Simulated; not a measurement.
# Fields on a plane of hypothetical HfO2 (CdI2 type)

```
CELL_PARAMETERS angstrom
      3.23319     0.00000     0.00000
     -1.61660     2.80003     0.00000
      0.00000     0.00000     4.82563
ATOMIC_POSITIONS crystal
  Hf 0.00000 0.00000 0.00000
  O  0.33333 0.66667 0.19883
  O  0.66667 0.33333 0.80117
```

The slice is a (1 -1 0 0) plane (indices of the conventional cell) through the point (0.000, 0.000, 0.000) (fractional), spanned by u = [110] and v = [001] in vectors of this cell: u (3.23 Å) and v (4.83 Å, at 90° to u). It covers one period; positions are fractions (u, v).

Atoms on it: Hf at (0.00, 0.00). Other atoms lie within 1 Å of the plane.

All values below come from r2SCAN (plane waves to 500 eV, PAW, scalar-relativistic). k mesh 12×12×7. These are valence fields of a PAW run, semicore shells included where kept as valence: close to a nucleus they are smooth pseudo fields. HfO2 is run without spin polarisation. HfO2 was placed on the CdI2 prototype; in this space group it isn't among the measured cells at hand, so it is a hypothetical phase, unless it forms under other conditions; the measured ambient cells at hand have space group No. 14 or 225. HfO2 was relaxed with its symmetry unable to fall. Spin-orbit coupling is left out, though Hf is heavy. The PAW data are the program's earlier set.

```
|@@@@%%##**++==------------==++**##%%@@|
|@@%%%%##**++==------------==++**##%%%%|
|%%####**++====================++**####|
|******++========================++****|
|++++======----============----======++|
|====----------============----------==|
|----::::--------========--------::::--|
|::::::::::::----------------::::::::::|
|........::::::------------::::::......|
|..........::::::::::::::::::::........|
|      ........::::::::::::........    |
|          ....................        |
|              ............            |
|                  ....                |
|              ............            |
|          ....................        |
|      ........::::::::::::........    |
|..........::::::::::::::::::::........|
|........::::::------------::::::......|
|::::::::::::----------------::::::::::|
|----::::--------========--------::::--|
|====----------============----------==|
|++++======----============----======++|
|******++========================++****|
|%%####**++====================++**####|
|@@%%%%##**++==------------==++**##%%%%|
|@@@@%%##**++==------------==++**##%%@@|
|@@@@@@%%**++==------------==++**%%@@@@|
```
Scale: ten equal steps from -2.05 (start of ' ') to 1.78 (end of '@'), in the order ' .:-=+*#%@'. Values: log₁₀ of the valence density in e/Å³. The map has 19 points along u (two characters each, u = 0 at the left) and 28 along v (v = 0 in the bottom row). The scale is logarithmic, as a density can span decades between atoms and voids.

```tsv
v \ u	0.00	0.16	0.32	0.47	0.63	0.79	0.95
0.93	x	0.78	0.12	0.27	0.11	0.61	x
0.86	0.74	0.48	0.14	0.59	0.32	0.24	0.72
0.79	0.21	0.08	0.36	0.69	0.56	0.08	0.19
0.71	0.02	0.05	0.44	0.64	0.56	0.11	0.02
0.64	0.01	0.05	0.28	0.44	0.36	0.09	0.02
0.57	0.01	0.02	0.05	0.08	0.06	0.02	0.01
0.50	0.00	0.01	0.01	0.01	0.01	0.01	0.00
0.43	0.01	0.02	0.05	0.08	0.06	0.02	0.01
0.36	0.01	0.05	0.28	0.44	0.36	0.09	0.02
0.29	0.02	0.05	0.44	0.64	0.56	0.11	0.02
0.21	0.21	0.08	0.36	0.69	0.56	0.08	0.19
0.14	0.74	0.48	0.14	0.59	0.32	0.24	0.72
0.07	x	0.78	0.12	0.27	0.11	0.61	x
0.00	x	0.83	0.15	0.10	0.07	0.72	x
```

Values: electron localisation function (ELF). Points within 0.4 Å of a nucleus are blanked (x), as the pseudised field means little there.
